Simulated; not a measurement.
ZrS₂ (CdI2 type)

```
ZrS2
1.0
    3.63510     0.00000     0.00000
   -1.81755     3.14809     0.00000
    0.00000     0.00000     5.71982
Zr S
1 2
Cartesian
  0.00000   0.00000   0.00000
  0.00000   2.09873   1.46048
  1.81755   1.04936   4.25934
```

Scan: atom 1 (Zr, nearest neighbour S at 2.557 Å; its periodic images, 3.6 Å or more away, move with it) is displaced along Cartesian x, direction (1.000, 0.000, 0.000) in Cartesian axes, by s. The other atoms stay.

Method: PBE-D3(BJ) (plane waves to 420 eV, PAW, scalar-relativistic). k mesh 8×8×5 (Γ-centred), Fermi-Dirac smearing 0.05 eV. Energies are smeared free energies. The PAW data are the program's earlier set. ZrS2 is run without spin polarisation. ZrS2 was relaxed with its symmetry unable to fall. The zero of ΔE is the undisplaced structure.

Task: What ΔE (eV/cell) does the calculation give at s (Å) = -0.510, -0.408, -0.306, -0.204, 0.204?

Result: 
```json
[
 {"s (Å)": "-0.510", "ΔE (eV/cell)": "0.866"},
 {"s (Å)": "-0.408", "ΔE (eV/cell)": "0.478"},
 {"s (Å)": "-0.306", "ΔE (eV/cell)": "0.228"},
 {"s (Å)": "-0.204", "ΔE (eV/cell)": "0.085"},
 {"s (Å)": "0.204", "ΔE (eV/cell)": "0.085"}
]
```

(For displaced atoms, the force is minus the slope of the energy, and its curvature is a force constant, which sets phonon frequencies.)
